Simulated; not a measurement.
BeS (NiAs type), relaxed and computed with several functionals (plane waves, PAW).

| functional | a (Å) | c (Å) | V (Å³/atom) | gap (eV) | ΔH_f (eV/atom) | B₀ by P(V) fit (GPa) | electron conductivity mass (mₑ) |
|---|---|---|---|---|---|---|---|
| PBEsol | 3.271 | 5.207 | 12.06 | 1.39 | -0.65 | 115 | 0.48 |
| r²SCAN | 3.300 | 5.255 | 12.39 | 1.80 | -0.65 | 112 | 0.45 |
| PBE | (withheld) | (withheld) | (withheld) | (withheld) | (withheld) | (withheld) | (withheld) |

Task: Fill in the missing entries.

Result: 
- PBE, a (Å): 3.300
- PBE, c (Å): 5.247
- PBE, V (Å³/atom): 12.37
- PBE, gap (eV): 1.44
- PBE, ΔH_f (eV/atom): -0.55
- PBE, B₀ by P(V) fit (GPa): 108
- PBE, electron conductivity mass (mₑ): 0.48

Typed or built starts, not in the databases checked: BeS, NiAs type. Unstable at this level: BeS, NiAs type with PBEsol. All cells were relaxed under the symmetry of their starts (and spin orders); stability against distortions was not tested throughout.

Potentials: the earlier of the program's two PAW sets. The files were generated under PBE; for other functionals the program regenerates the frozen cores, and for LDA and PBEsol the local potential too.

The program is a plane-wave DFT code.

Formation energies count from the lowest solids of the elements computed at the same level, not from gases.
